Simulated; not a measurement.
Relaxed-ion elastic tensor of CdSe (rock salt, Fm-3m) in GPa (Voigt order), plane-wave PAW PBEsol; density 7.13 g/cm³, 22.28 Å³ per atom.

```
 125  44.1  44.1   0.0   0.0   0.0
44.1   125  44.1   0.0   0.0   0.0
44.1  44.1   125   0.0   0.0   0.0
 0.0   0.0   0.0  26.5   0.0   0.0
 0.0   0.0   0.0   0.0  26.5   0.0
 0.0   0.0   0.0   0.0   0.0  26.5
```

**Question.** Is the crystal mechanically stable?

**Answer.** Yes: the smallest eigenvalue of C is 26.5 GPa.

**Question.** Work out the Voigt, Reuss and Hill averages.

**Answer.** K_V = 71.1, K_R = 71.1, K_H = 71.1; G_V = 32.1, G_R = 30.8, G_H = 31.5 GPa.

**Question.** Give Young's modulus, Poisson's ratio, Pugh's ratio and the universal anisotropy index.

**Answer.** E = 9KG/(3K + G) = 82.2 GPa; ν = 0.31; K/G = 2.26 (ductile by the Pugh limit of 1.75); A_U = 5G_V/G_R + K_V/K_R − 6 = 0.22.

**Question.** Estimate the sound speeds and the Debye temperature.

**Answer.** v_l = √((K + 4G/3)/ρ) = 3980 m/s, v_t = √(G/ρ) = 2100 m/s, mean 2350 m/s; Θ = (h/k)(3n/4πV)^(1/3) v_m = 248 K.

**Question.** Give the Zener ratio and Young's modulus along [100], [110] and [111].

**Answer.** A = 2C44/(C11 − C12) = 0.65; 1/E = S11 − 2(S11 − S12 − S44/2)Γ with Γ = 0, 1/4, 1/3 gives 102, 76.6, 70.7 GPa.

This is a known high-pressure phase of the composition, computed here at zero pressure and temperature. The PBEsol relaxation kept the symmetry of its start; of distortions, only those at the zone centre were tested. As this level gives no gap, shear constants depend on the k-mesh and smearing (Fermi–Dirac, 0.1 eV here).

Potentials: the later of the program's two PAW sets.
